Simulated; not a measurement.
Al$_{2}$HgSe$_{4}$ in space group I-4 (No. 82; Al on 2d, Al on 2b, Hg on 2a, Se on 8g), plane-wave PAW PBEsol, all energies at zero smearing, with the estimated change up to a 700 eV cutoff added, with one set of potentials and settings (totals compare only within such a set). Cell of 7 atoms (2 Al, 1 Hg, 4 Se): -36418.616 eV.

```csv
element,reference phase,E (eV/atom)
Al,"Fm-3m, 1 atoms in the cell",-524.5507
Hg,"R-3m, 1 atoms in the cell",-13668.0149
Se,"P3_121, 3 atoms in the cell",-5424.2079
```

Formation energy per atom, worked out: (-36418.616 − 2×(-524.5507) − 1×(-13668.0149) − 4×(-5424.2079))/7 = -0.667 eV/atom (-64 kJ per mol of atoms), at 0 K, without zero-point energy or fitted corrections.

The first step of the workflow began from a Materials Project structure, measured or hypothetical; the Crystallography Open Database files this formula in space group No. 82, but the cells were not matched. Its standing as an ambient phase is unchecked. The cell was relaxed with PBEsol under the symmetry of its start; whether a distortion lowers the energy is not shown. The references are the lowest solids computed at this level, not always the standard phases. Spin–orbit coupling is left out wherever it is not named.

Potentials: the later of the program's two PAW sets.
